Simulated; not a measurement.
HfBrN:
```yaml
crystal:
  lattice:
    - [3.58306, 0.00000, 0.00000]
    - [0.00000, 4.14201, 0.00000]
    - [0.00000, 0.00000, 9.78480]
  atoms:
    - { symbol: Br, position: [0.50000, 0.50000, 0.30196] }
    - { symbol: Br, position: [0.00000, 0.00000, 0.69804] }
    - { symbol: N, position: [0.50000, 0.50000, 0.96851] }
    - { symbol: N, position: [0.00000, 0.00000, 0.03149] }
    - { symbol: Hf, position: [0.00000, 0.50000, 0.08809] }
    - { symbol: Hf, position: [0.50000, 0.00000, 0.91191] }
```

Relaxed with PBE. Special points in fractions of this cell's reciprocal vectors: Γ (0.000, 0.000, 0.000); X (0.500, 0.000, 0.000); S (0.500, 0.500, 0.000); Y (0.000, 0.500, 0.000); Z (0.000, 0.000, 0.500); U (0.500, 0.000, 0.500); R (0.500, 0.500, 0.500); T (0.000, 0.500, 0.500).

Q: List the band energies nearest the valence-band maximum at these points for PBE (plane waves, PAW).

A: In eV from the valence-band maximum; about four levels below and three above (degenerate sets whole), none deeper than 8.9 eV; points with the same levels are listed once.

```
k                    below                above
-  -----------------------  -------------------
Γ   -1.68 -1.28 -0.63 0.00       2.10 3.21 3.45
X  -1.27 -1.27 -1.16 -1.16  3.90 3.90 4.06 4.06
S  -1.81 -1.81 -1.66 -1.66  3.48 3.48 3.58 3.58
Y  -1.75 -1.75 -1.16 -1.16  3.15 3.15 4.16 4.16
Z   -1.62 -1.25 -0.65 0.00       2.10 3.15 3.54
U  -1.27 -1.27 -1.16 -1.16  3.80 3.80 4.06 4.06
R  -1.78 -1.78 -1.67 -1.67  3.50 3.50 3.58 3.58
T  -1.57 -1.57 -1.16 -1.16  3.16 3.16 3.96 3.96
```

Space group Pmmn. The workflow started from an entry of the Crystallography Open Database (COD). Whether it is the stable phase at ambient conditions was not checked. The cell was relaxed with PBE under the symmetry of its start; whether a distortion lowers the energy is not shown. The run is not spin-polarised. A crystal of weakly bound layers computed without a dispersion correction: the cell and the soft elastic constants depend strongly on that. Scalar-relativistic: spin–orbit coupling is off unless named, which matters more the heavier the elements.

Potentials: the later of the program's two PAW sets.
